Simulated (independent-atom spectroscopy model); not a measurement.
## Sr₄HfTi₃O₁₂: ion backscattering

Material: Sr₄HfTi₃O₁₂, density 5.619 g/cm³ (from a DFT-relaxed cell). Simulated ion backscattering from a thin film (Rutherford cross sections with L'Ecuyer screening, mean atomic weights, no energy loss or resonances); ideal resolution, and atoms about as light as the ion give no peak.

Conditions: 1.5 MeV ⁴He ions, scattering angle 170°.

```
energy (keV)  assignment  relative intensity  kinematic factor  cross section (b/sr)
         544           O                11.8            0.3625                 0.132
        1075          Ti                25.0            0.7170                  1.11
        1251          Sr               100.0            0.8340                  3.33
        1372          Hf                89.0            0.9148                  11.9
```
